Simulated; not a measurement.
TaP4Si2:
```
CELL_PARAMETERS angstrom
      3.54033     0.00000     0.00000
     -1.77016     3.06601     0.00000
      0.00000     0.00000    45.00000
ATOMIC_POSITIONS crystal
  P  0.33333 0.66667 0.39553
  Si 0.66667 0.33333 0.41754
  P  0.66667 0.33333 0.46725
  Ta 0.00000 0.00000 0.50000
  P  0.66667 0.33333 0.53275
  Si 0.66667 0.33333 0.58246
  P  0.33333 0.66667 0.60447
```
Free-standing layer in the xy plane with vacuum along z and no interaction between images.

Relaxed with PBE.

**Question.** All from PBE (plane waves, PAW), unless another level is named. Give the electronic character.

**Answer.** metallic.

**Question.** What about the gap with spin–orbit coupling?

**Answer.** none.

**Question.** And the work function?

**Answer.** 5.29 eV.

Space group P-6m2 (MA2Z4 (prismatic core, outer Z over the empty site)-type). The layer was typed in or built on a layer type; whether it exists free-standing was not checked. The cell was relaxed with PBE under the symmetry of its start; its stability against distortions is not shown here. The workflow began spin-polarised and lost its moments. The cell computed holds only one Ta atom, so no antiferromagnetic order was within reach. Spin–orbit coupling is left out wherever it is not named.

Potentials: the later of the program's two PAW sets.
